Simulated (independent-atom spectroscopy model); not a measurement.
Angle-resolved photoemission from 0.55 nm NbN on Si

Calculated: angle-resolved photoelectron peak ratio of a uniform film on a substrate, with effective attenuation lengths from TPP-2M inelastic mean free paths (nominal band gaps) corrected for elastic scattering by the single-scattering albedo, Dirac-Hartree-Slater cross sections, magic-angle geometry in the dipole approximation. Angles are from the surface normal. Film NbN (7.7 g/cm³) on Si (2.33 g/cm³), photon energy 1486.7 eV, peaks Nb 3p3/2 (film) and Si 2s (substrate).

Attenuation lengths: 1.52 nm for the film peak in the film, 1.75 nm for the substrate peak in the film and 2.75 nm in the substrate.

The ratio is R = R∞·[1 − exp(−d/(L_f cos θ))]/exp(−d/(L_s cos θ)), with L_f and L_s the first two lengths and R∞ = 2.791 the ratio of the bulk signals, which holds the third.

```
emission angle (°)  film/substrate ratio
                 0                  1.16
                10                  1.18
                20                  1.25
                30                  1.37
                40                  1.58
                45                  1.74
                50                  1.96
                55                  2.26
```
